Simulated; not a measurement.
**Na2S: S jump into a vacancy**

Computed with DFT PBE, scalar-relativistic, plane waves, PAW. Cutoff 420 eV, Γ-centred 3×3×4 k-points, Gaussian smearing of 0.05 eV. No spin polarisation.

The perfect supercell:

```
CELL_PARAMETERS angstrom
0.00000 -8.07748 0.00000
6.99530 -4.03874 0.00000
2.33177 -4.03874 6.63598
ATOMIC_POSITIONS crystal
Na 0.08333 0.41667 0.75000
Na 0.75000 0.08333 0.75000
Na 0.41667 0.75000 0.75000
Na 0.25000 0.91667 0.25000
Na 0.91667 0.58333 0.25000
Na 0.58333 0.25000 0.25000
Na 0.50000 0.50000 0.50000
Na 0.16667 0.16667 0.50000
Na 0.83333 0.83333 0.50000
Na 0.66667 0.66667 0.00000
Na 0.33333 0.33333 0.00000
Na 0.00000 0.00000 0.00000
S 0.25000 0.58333 0.25000
S 0.91667 0.25000 0.25000
S 0.58333 0.91667 0.25000
S 0.08333 0.75000 0.75000
S 0.75000 0.41667 0.75000
S 0.41667 0.08333 0.75000
```

Atom 13 (S) is removed, leaving a vacancy of charge +2 (uniform background), and atom 16 jumps 4.27 Å into it. The vacancy and the half-way point are each relaxed at fixed cell, keeping their symmetry. The supercell is small, and one in 6 of its S atoms is missing.

(1) How high does the half-way point lie?

Results:

(1) 0.66 eV above the relaxed vacancy, with the jumping atom 0.00 Å off the straight line, where the cell's symmetry pins it, so a bent path, which could be lower, wasn't tried. This is the barrier if that point is a first-order saddle, which wasn't checked.

Cost: 2 runs of about 12 core-minutes in all, on Arm Neoverse V2 (shared hosts).